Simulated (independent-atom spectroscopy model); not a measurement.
ThSb: microprobe k-ratios

Material: ThSb, density 9.317 g/cm³ (from a cell in the Crystallography Open Database). Simulated microprobe data: single-scattering Monte Carlo (8000 tracks, Dirac elastic cross sections, Joy-Luo stopping), k-ratios against notional pure-element standards, absorption on the way out, no fluorescence or Coster-Kronig feeding. H to Be give no line.

Beam 15 keV at normal incidence, take-off angle 40°.

```csv
line,mass share (%),k-ratio,k / mass fraction,escaping fraction,mean depth (nm)
Th Mα,65.6,0.628,0.96,0.83,190
Sb Lα,34.4,0.311,0.90,0.75,180
```

Run: 2.5 s of CPU time on 1 thread of Intel(R) Xeon(R) Processor @ 2.60GHz (shared host), peak memory 0.87 GiB. The time includes the standards where they had not yet been cached.
